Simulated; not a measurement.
ZnInGaO4 in space group R3m (No. 160; Pearson symbol hR7) under volume change, PBEsol in a plane-wave PAW code, shape and atoms relaxed at each volume. The cell is an ordered model with Zn and Ga in separate layers; in the real crystal they share one site at random.

| V (Å³/atom) | E − E(relaxed) (meV/atom) | P (GPa) | gap on the k-mesh (eV) |
|---|---|---|---|
| 10.621 | 60.1 | 20.00 | 1.54 |
| 10.971 | 25.2 | 12.20 | 1.41 |
| 11.321 | 6.0 | 5.60 | 1.29 |
| 11.671 | 0.0 | 0.01 | 1.17 |
| 12.022 | 5.3 | -4.73 | 1.06 |
| 12.372 | 20.1 | -8.74 | 0.96 |
| 12.722 | 43.0 | -12.12 | 0.86 |

Task: What does a third-order Birch–Murnaghan fit give for V₀, B₀ and B′?

Result: V₀ = 11.67 Å³/atom, B₀ = 171 GPa, B′ = 4.5.

Task: How does the gap respond to pressure near equilibrium?

Result: dE_g/d ln V ≈ -3.8 eV, so dE_g/dP = −(dE_g/d ln V)/B₀ ≈ 22 meV/GPa (for the gap sampled on this mesh).

The PBEsol relaxation kept the symmetry of its start. Spin–orbit coupling is left out wherever it is not named.

Potentials: the earlier of the program's two PAW sets. The files were generated under PBE; for other functionals the program regenerates the frozen cores, and for LDA and PBEsol the local potential too.
